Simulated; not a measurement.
NdSe:
```
CELL_PARAMETERS angstrom
      0.00000     3.05356     3.05356
      3.05356     0.00000     3.05356
      3.05356     3.05356     0.00000
ATOMIC_POSITIONS crystal
  Nd 0.00000 0.00000 0.00000
  Se 0.50000 0.50000 0.50000
```
The run started spin-polarised and ended ferromagnetic.

Relaxed with r²SCAN. Special points in fractions of this cell's reciprocal vectors: Γ (0.000, 0.000, 0.000); X (0.500, 0.000, 0.500); U (0.625, 0.250, 0.625); K (0.375, 0.375, 0.750); L (0.500, 0.500, 0.500); W (0.500, 0.250, 0.750).

List the band energies nearest the Fermi level at these points for r²SCAN (plane waves, PAW).

In eV from the Fermi level; about four levels below and three above (degenerate sets whole), none deeper than 8.9 eV; points with the same levels are listed once.

```csv
k,below,above
Γ ↑,-3.07 -3.07 -0.58 -0.29 -0.29,0.42 0.57 0.57 0.57
X ↑,-1.30 -0.57 -0.50 -0.36,0.09 2.10 2.21
U ↑,-0.69 -0.57 -0.49 -0.17,0.51 2.02 2.19
K ↑,-0.62 -0.58 -0.50 -0.03,0.23 2.02 2.17
L ↑,-0.60 -0.58 -0.52 -0.06,1.78 2.08 2.16
W ↑,-0.64 -0.56 -0.48 -0.11,1.19 1.50 2.14
Γ ↓,-2.95 -2.95 -2.95,1.15 1.17 1.17
X ↓,-4.11 -3.31 -3.30 -0.77,3.19 3.29 3.30
U ↓,-4.38 -4.05 -3.82,0.58 2.98 3.21
K ↓,-4.37 -4.05 -3.82,0.56 2.98 3.22
L ↓,-5.61 -4.31 -4.31,2.34 3.09 3.19
W ↓,-4.45 -3.93 -3.93,1.65 1.70 3.23
```

Space group Fm-3m (rock salt). The workflow started from a Materials Project entry (that database holds measured and hypothetical structures alike); the Crystallography Open Database files this formula in space group No. 225, but the cells were not matched. Whether it is the stable phase at ambient conditions was not checked. The cell keeps a stress of up to 0.2 GPa. The r²SCAN relaxation kept the symmetry of its start; its stability against distortions is not shown here. The final state is ferromagnetic, the only order run, not a proven ground state. The cell computed holds one magnetic atom, so no antiferromagnetic order was within reach. Caveat: open 4f shells can settle in a state that is not the lowest. Other orbital occupations within this spin state were not tried. No Hubbard U is applied. The compound may be a true metal, but semilocal functionals without U, or a wrong spin order, can also close a gap. The electronic state has lower symmetry than the cubic lattice, so some threefold levels at Γ split and U and K differ; the levels belong to the coordinates given. Spin–orbit coupling is left out wherever it is not named.

Potentials: the later of the program's two PAW sets.
